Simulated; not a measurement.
Computed properties of SrN₂

SrN2:
```
SrN2
1.0
   -1.88438     1.88438     3.10754
    1.88438    -1.88438     3.10754
    1.88438     1.88438    -3.10754
Sr N
1 2
Direct
  0.00000   0.00000   0.00000
  0.60012   0.60012   0.00000
  0.39988   0.39988   0.00000
```

Space group I4/mmm (No. 139), MoSi2 or CaC2 type; conventional cell a = b = 3.7688 Å, c = 6.2151 Å, α = β = γ = 90.00°.

Method: PBEsol (plane waves, PAW). Structure relaxed to zero pressure with the same functional. Other levels are named where they apply.

**Cell and energy**

```
Property                                                      Result
-----------------------------------------------------  -------------
Volume per atom                                             14.71 Å³
Density                                                   4.35 g/cm³
Formation energy from the elements (no fitted shifts)  -0.62 eV/atom
```

**Electronic structure**

```
Quantity                                                                     Value
------------------------------------  --------------------------------------------
Electronic character                                             metallic (no gap)
Density of states at the Fermi level  0.47 states/eV per atom (mean over ±0.08 eV)
Gap with spin–orbit coupling                                       none (metallic)
```

**Mechanics**

```
Item                                                                                                        Result
--------------------------------------------  --------------------------------------------------------------------
Bulk modulus (Birch–Murnaghan fit)                                                                        75.1 GPa
Pressure derivative B′                                                                                         5.0
Elastic constants (relaxed ions, GPa)         C11 = 108, C12 = 69.1, C13 = 18.9, C33 = 314, C44 = 18.5, C66 = 60.0
Mechanical stability                                                        stable (all eigenvalues of C positive)
Hill bulk and shear moduli                                                                       79.1 and 37.4 GPa
Young's modulus                                                                                           96.9 GPa
Poisson's ratio                                                                                               0.30
Debye temperature from the elastic constants                                                                 398 K
```

**Phonons**

```
Quantity                                        Value
-----------------------------  ----------------------
Highest zone-centre frequency               193.0 meV
Zone-centre stability          no imaginary mode at Γ
```

The workflow started from a Materials Project entry (that database holds measured and hypothetical structures alike); the Crystallography Open Database copy checked does not list it. Its standing as an ambient phase is unchecked. Symmetry was held in the PBEsol relaxation. As this level gives no gap, shear constants depend on the k-mesh and smearing (Fermi–Dirac, 0.1 eV here). As this level gives no gap, phonon frequencies hold no LO–TO term and depend on the k-mesh and smearing (Fermi–Dirac, 0.1 eV here). The references are the lowest solids computed at this level, not always the standard phases (solids in place of the gases). Scalar-relativistic: spin–orbit coupling is off unless named, which matters more the heavier the elements.

Potentials: the later of the program's two PAW sets.
